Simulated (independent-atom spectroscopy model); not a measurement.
## GdSi₂Au₂: electron backscattering and penetration

Material: GdSi₂Au₂, density 11.031 g/cm³ (from a cell in the Crystallography Open Database). Monte Carlo simulation with 6000 electron tracks, free-atom Dirac elastic cross sections and the Joy-Luo stopping power; no straggling, secondaries or channelling.

Beam tilt 60° from the normal.

| beam (keV) | backscatter coefficient | mean exit energy / beam energy | depth holding 99 % of tracks (nm) | median deposition depth (nm) | radius holding 90 % of exits (nm) |
| --- | --- | --- | --- | --- | --- |
| 2 | 0.57 | 0.75 | 29 | 6.1 | 16 |
| 7 | 0.59 | 0.80 | 160 | 40 | 91 |
| 20 | 0.61 | 0.83 | 810 | 210 | 440 |

Run: 0.57 s of CPU time on 1 thread of Intel(R) Xeon(R) Processor @ 2.60GHz (shared host), peak memory 0.87 GiB.
